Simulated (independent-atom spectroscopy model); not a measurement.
**BaSr₄Ti₅O₁₅: X-ray fluorescence**

Material: BaSr₄Ti₅O₁₅, density 5.188 g/cm³ (from a DFT-relaxed cell). Calculated with the Sherman equation for a thick sample under monochromatic light: primary fluorescence only, ideal detector. Only a fixed set of main lines is modelled (Kα, Kβ; from Sc Lℓ, Lη, Lα, Lβ1-4,6,15, Lγ1-3; from Gd Mα and Mβ, which are rough), and Siegbahn partners within 80 eV are merged at their weighted mean. Lines under 1 keV or 0.3 % are left out.

Conditions: 22.163 keV photons, incidence 45°, take-off 45° from the surface.

```
energy (keV)  assignment  relative intensity  depth (μm)
       4.509    Ti Kα1,2                 1.0         4.5
      14.142    Sr Kα1,2               100.0          25
      15.832    Sr Kβ1,3                18.6          29
      16.085      Sr Kβ2                 2.4          30
```

The depth is the 1/e sampling depth of each line in this geometry.

No peak is listed for Ba, O: its lines are not excited, lie outside the range or fall under the cut.
